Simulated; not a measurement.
# What DFT gives for P$_{3}$Ir

```yaml
crystal:
  lattice:
    - [-3.98361, 3.98361, 3.98361]
    - [3.98361, -3.98361, 3.98361]
    - [3.98361, 3.98361, -3.98361]
  atoms:
    - { symbol: Ir, position: [0.50000, 0.50000, 0.50000] }
    - { symbol: Ir, position: [0.00000, 0.00000, 0.50000] }
    - { symbol: Ir, position: [0.50000, 0.00000, 0.00000] }
    - { symbol: Ir, position: [0.00000, 0.50000, 0.00000] }
    - { symbol: P, position: [0.49310, 0.14540, 0.34770] }
    - { symbol: P, position: [0.79770, 0.14540, 0.65230] }
    - { symbol: P, position: [0.50690, 0.85460, 0.65230] }
    - { symbol: P, position: [0.20230, 0.85460, 0.34770] }
    - { symbol: P, position: [0.34770, 0.49310, 0.14540] }
    - { symbol: P, position: [0.65230, 0.79770, 0.14540] }
    - { symbol: P, position: [0.65230, 0.50690, 0.85460] }
    - { symbol: P, position: [0.34770, 0.20230, 0.85460] }
    - { symbol: P, position: [0.14540, 0.34770, 0.49310] }
    - { symbol: P, position: [0.14540, 0.65230, 0.79770] }
    - { symbol: P, position: [0.85460, 0.65230, 0.50690] }
    - { symbol: P, position: [0.85460, 0.34770, 0.20230] }
```

Level: r2SCAN, no spin polarisation; 500 eV; 6×6×6 Γ-centred mesh; cold occupations (width 0.0153 eV); the program, fixed geometry.

Q: Is the cell too large or too small?

A: The pressure is 7.7 GPa (compression positive), so with the atoms held at these fractions the cell would first expand; the forces are large, so a full relaxation may end otherwise.

Q: What is the band gap?

A: The gap is 0.80 eV, indirect (the least direct gap found is 0.88 eV). A semilocal functional usually gives too small a gap.

Q: What is the formation energy?

A: -0.69 eV an atom against the elements' usual phases (free molecules for gases, crystals otherwise, with no correction for O₂ or N₂), so it is bound against them; other compounds may still compete. Relaxing would lower it.

Q: Which orbitals make up the band edges?

A: Within 0.7 eV of the edges, the states project mainly on P p (84 %) below the gap and on P p (53 %), Ir d (18 %) and P s (16 %) above it.

Origin: a known structure type with other elements, at an estimated volume, so it need not be a known compound. Caveats: no spin-orbit coupling, which can shift this gap by tenths of an eV; atoms or cell far from equilibrium.

The run behind this (16 atoms in its input) took 2.6 min of wall time on one thread of Intel Xeon 6975P-C (Granite Rapids), with a peak memory of 1.4 GiB. Command: `dft run input.yaml --threads 1 --pin off --max-ram 2560MiB --backend cpu --events-out ev --progress --plain --runs-dir out`. The host was shared with other jobs. The program was a development build.
